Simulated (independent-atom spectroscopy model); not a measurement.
# X-ray reflectivity of HfN / MoSe₂ / Bi₂Se₃ / SiO₂

Calculated: specular X-ray reflectivity by Parratt recursion with Névot-Croce roughness and Henke factors; no beam divergence or background; θ is the grazing angle of incidence, not 2θ. Photon energy 6930.3 eV; layers from the top.

```csv
layer,density (g/cm³),thickness (nm),roughness of its top (nm)
HfN,13.69,12.1,0.2
MoSe₂,6.02,3.49,0.7
Bi₂Se₃,5.89,8.82,0.39
SiO₂,2.2,substrate,0.78
```

```csv
θ (°),log₁₀ R
0.1,-0.01
0.15,-0.02
0.2,-0.03
0.25,-0.04
0.3,-0.05
0.35,-0.07
0.4,-0.09
0.45,-0.13
0.5,-0.19
0.55,-0.31
0.6,-0.61
0.65,-1.21
0.7,-1.51
0.75,-1.53
0.8,-1.49
0.85,-1.48
0.9,-1.68
0.95,-2.15
1,-2.50
1.05,-2.37
1.1,-2.32
1.15,-2.30
1.2,-2.26
1.25,-2.34
1.3,-2.63
1.35,-3.06
1.4,-3.07
1.45,-2.91
1.5,-2.87
1.55,-2.88
1.6,-2.90
1.65,-3.01
1.7,-3.25
1.75,-3.48
1.8,-3.43
1.85,-3.35
1.9,-3.37
1.95,-3.41
2,-3.44
2.05,-3.50
2.1,-3.63
2.15,-3.74
2.2,-3.78
2.25,-3.78
2.3,-3.81
2.35,-3.84
2.4,-3.84
2.45,-3.87
2.5,-3.95
2.55,-4.05
2.6,-4.12
2.65,-4.15
2.7,-4.15
2.75,-4.16
2.8,-4.17
2.85,-4.21
2.9,-4.29
2.95,-4.37
3,-4.42
3.05,-4.43
```

The reflectivity stays below one half from 0.55° on. Away from its ends the grid shows 4 minima deeper than 0.02 in log₁₀ R, and log₁₀ R is -4.4 at 3.05°.
